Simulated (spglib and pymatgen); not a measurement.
**Hf₃N₄ in I-43d**

Space group I-43d (No. 220); a = 6.7151 Å, b = 6.7151 Å, c = 6.7151 Å, α = 90.00°, β = 90.00°, γ = 90.00°

| atom | site | symmetry | x | y | z |
|---|---|---|---|---|---|
| Hf | 12b | -4.. | 0.1250 | 0.5000 | 0.2500 |
| N | 16c | .3. | 0.1832 | 0.1832 | 0.1832 |

Expand the sites to the full conventional cell.

28 atoms, in fractional coordinates:

```json
[
 {"atom": "Hf", "x": "0.0000", "y": "0.2500", "z": "0.8750"},
 {"atom": "Hf", "x": "0.0000", "y": "0.7500", "z": "0.6250"},
 {"atom": "Hf", "x": "0.1250", "y": "0.5000", "z": "0.2500"},
 {"atom": "Hf", "x": "0.2500", "y": "0.1250", "z": "0.5000"},
 {"atom": "Hf", "x": "0.2500", "y": "0.8750", "z": "0.0000"},
 {"atom": "Hf", "x": "0.3750", "y": "0.5000", "z": "0.7500"},
 {"atom": "Hf", "x": "0.5000", "y": "0.2500", "z": "0.1250"},
 {"atom": "Hf", "x": "0.5000", "y": "0.7500", "z": "0.3750"},
 {"atom": "Hf", "x": "0.6250", "y": "0.0000", "z": "0.7500"},
 {"atom": "Hf", "x": "0.7500", "y": "0.3750", "z": "0.5000"},
 {"atom": "Hf", "x": "0.7500", "y": "0.6250", "z": "0.0000"},
 {"atom": "Hf", "x": "0.8750", "y": "0.0000", "z": "0.2500"},
 {"atom": "N", "x": "0.0668", "y": "0.4332", "z": "0.5668"},
 {"atom": "N", "x": "0.0668", "y": "0.5668", "z": "0.9332"},
 {"atom": "N", "x": "0.1832", "y": "0.1832", "z": "0.1832"},
 {"atom": "N", "x": "0.1832", "y": "0.8168", "z": "0.3168"},
 {"atom": "N", "x": "0.3168", "y": "0.1832", "z": "0.8168"},
 {"atom": "N", "x": "0.3168", "y": "0.8168", "z": "0.6832"},
 {"atom": "N", "x": "0.4332", "y": "0.4332", "z": "0.4332"},
 {"atom": "N", "x": "0.4332", "y": "0.5668", "z": "0.0668"},
 {"atom": "N", "x": "0.5668", "y": "0.0668", "z": "0.4332"},
 {"atom": "N", "x": "0.5668", "y": "0.9332", "z": "0.0668"},
 {"atom": "N", "x": "0.6832", "y": "0.3168", "z": "0.8168"},
 {"atom": "N", "x": "0.6832", "y": "0.6832", "z": "0.6832"},
 {"atom": "N", "x": "0.8168", "y": "0.3168", "z": "0.1832"},
 {"atom": "N", "x": "0.8168", "y": "0.6832", "z": "0.3168"},
 {"atom": "N", "x": "0.9332", "y": "0.0668", "z": "0.5668"},
 {"atom": "N", "x": "0.9332", "y": "0.9332", "z": "0.9332"}
]
```

Structure: Materials Project mp-11660, relaxed with DFT. (spglib and pymatgen; tolerance 0.01 Å.)
